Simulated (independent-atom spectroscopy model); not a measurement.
# X-ray fluorescence of HfF₄

Material: HfF₄, density 7.153 g/cm³ (from a DFT-relaxed cell). Calculated with the Sherman equation for a thick sample under monochromatic light: primary fluorescence only, ideal detector. Only a fixed set of main lines is modelled (Kα, Kβ; from Sc Lℓ, Lη, Lα, Lβ1-4,6,15, Lγ1-3; from Gd Mα and Mβ, which are rough), and Siegbahn partners within 80 eV are merged at their weighted mean. Lines under 1 keV or 0.3 % are left out.

Conditions: 22.163 keV photons, incidence 30°, take-off 60° from the surface.

```
energy (keV)  assignment  relative intensity  depth (μm)
       1.645    Hf Mα1,2                 2.4        0.88
       1.699       Hf Mβ                0.46        0.53
       6.960       Hf Lℓ                 3.6         5.5
       7.893    Hf Lα1,2               100.0         6.9
       8.139       Hf Lη                 1.8         7.3
       8.905      Hf Lβ4                15.8         8.4
       9.023      Hf Lβ6                 1.3         8.6
       9.023      Hf Lβ1                80.1         8.6
       9.163      Hf Lβ3                21.3         8.8
       9.346   Hf Lβ2,15                22.7         9.0
      10.516      Hf Lγ1                10.3         6.1
      10.866    Hf Lγ2,3                 5.5         5.1
```

The depth is the 1/e sampling depth of each line in this geometry.

No peak is listed for F: its lines are not excited, lie outside the range or fall under the cut.
